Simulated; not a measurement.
# Trial inputs on MoPd

All trials start from this input:

```yaml
crystal:
  lattice:
    - [1.3876679665, 0.801170474, 4.6447711807]
    - [-1.3876679665, 0.801170474, 4.6447711807]
    - [0.0, -1.6023409481, 4.6447711807]
  atoms:
    - { symbol: Mo, position: [0.0, 0.0, 0.0] }
    - { symbol: Pd, position: [0.5, 0.5, 0.5] }
basis:
  ecutwfc: 420
kpoints:
  mp_grid: { grid: [6, 6, 6] }
hamiltonian:
  xc: pbe
scf:
  occupations: { method: gaussian, width: 0.1 }
output:
  forces: true
  stress: true
  eigenvalues: true
```

Command:

```bash
dft run input.yaml --threads 1 --pin off --max-ram 1331MiB --backend cpu --events-out ev --progress --plain --runs-dir out
```

The run converges in 6 SCF iterations on 32 irreducible k-points: pressure -2.13 GPa, no gap.

These settings were drawn at random to show what each does; none of the numbers is a converged property of the crystal. Each trial's input is given as a difference from the reference's; energies are extrapolated to zero smearing where there is one, and pressure is positive in compression.

Trial 1:

```diff
 basis:
-  ecutwfc: 420
+  ecutwfc: "23 Ry"
+  xc_grid: 2
 kpoints:
-  mp_grid: { grid: [6, 6, 6] }
+  mp_grid: { grid: [3, 3, 3], shift: [0.5, 0.5, 0] }
 scf:
+  mixing: { algorithm: msr1, beta: 0.14 }
+  initial_density: { chi_scale: 0, normalization: atom }
+  max_iter: 71
```

The run converges in 11 SCF iterations on 10 irreducible k-points: energy 83.5 meV per atom above the reference, pressure -1.79 GPa, no gap. It warns that the cutoff lies under the recommended one, 420 eV for these potentials; that the mesh lowers the symmetry.

Trial 2:

```diff
 hamiltonian:
-  xc: pbe
+  xc: pbesol
+  dispersion: d4
```

The run converges in 6 SCF iterations on 32 irreducible k-points: pressure -13.64 GPa, no gap.

Trial 3:

```diff
 crystal:
   atoms:
-    - { symbol: Mo, position: [0.0, 0.0, 0.0] }
-    - { symbol: Pd, position: [0.5, 0.5, 0.5] }
+    - { symbol: Mo, position: [0.0, 0.0, 0.0], spin: 5.0 }
+    - { symbol: Pd, position: [0.5, 0.5, 0.5], spin: 5.0 }
 basis:
-  ecutwfc: 420
+  ecutwfc: "23 Ha"
 kpoints:
-  mp_grid: { grid: [6, 6, 6] }
+  mp_grid: { kspacing: 0.75 }
 hamiltonian:
-  xc: pbe
+  xc: blyp
 scf:
-  occupations: { method: gaussian, width: 0.1 }
+  occupations: { method: tetrahedron }
+  lower_state_search: "off"
+  n_extra_bands: 8
+  max_iter: 30
+  convergence: { dr2_threshold: "1e-7 eV" }
 output:
+  populations: true
+magnetization:
+  spin_polarized: true
```

The run converges in 20 SCF iterations on 13 irreducible k-points: pressure 11.66 GPa, no gap, cell moment 0.00 μB. It warns that the printed bands weren't solved further after the SCF; that the bands leave little room for a larger moment; that the starting moments were lost; that the state wasn't tested for a lower one; that the SCF threshold is loose for the stress; that forces and stress under tetrahedra may miss the energy's slope.

Trial 4:

```diff
 basis:
-  ecutwfc: 420
+  ecutwfc: "8 Ha"
 hamiltonian:
+  dispersion: d3bj
 scf:
-  occupations: { method: gaussian, width: 0.1 }
+  occupations: { method: fermi_dirac }
```

The run converges in 7 SCF iterations on 32 irreducible k-points: pressure 8.03 GPa (unreliable at so low a cutoff), no gap. It warns that the cutoff lies under the recommended one, 420 eV for these potentials.

Wall time of the runs with 2 atoms in the input: PBE+D3(BJ) single point, 3.3 s; PBE single point (2 runs), 2.4 to 4.5 s each; PBEsol+D4 single point, 4.7 s; BLYP single point, 13 s. They ran on one thread (processor not recorded). The times give a sense of scale, and aren't a controlled comparison. The program was a development build.
